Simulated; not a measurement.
Monolayer As (puckered black-phosphorus type, non-polar, Pmna in the vacuum cell, 4 atoms) under equal strain ε along x and y, atoms relaxed, PBE in a plane-wave PAW code. Strained cells keep four atoms and the symmetry, so ripples longer than the cell are not allowed; words on stability below refer to the unstrained layer.

| ε (%) | tension xx (N/m) | gap on the k-mesh (eV) |
|---|---|---|
| -4 | -4.24 | 0.19 |
| -2 | -1.89 | 0.53 |
| 0 | -0.01 | 0.84 |
| 2 | 1.49 | 0.94 |
| 4 | ? | ? |

Task: Fit the shown tensions and predict the withheld one.

Result: A parabola gives σ = 0.00 + 84.7ε + (-531)ε² N/m, whose slope estimates C11 + C12. At ε = 0.04 that is 2.54 N/m. The run itself gave 2.65 N/m.

Task: Do the same for the gap, with a straight line.

Result: E_g = 0.75 + (12.80)ε eV gives 1.26 eV. The run gave 0.85 eV, so a line does not hold over the range.

The layer was typed in or built on a layer type; whether it exists free-standing was not checked. The cell was relaxed with PBE under the symmetry of its start; its stability against distortions is not shown here. Spin–orbit coupling is left out wherever it is not named.

Potentials: the later of the program's two PAW sets.
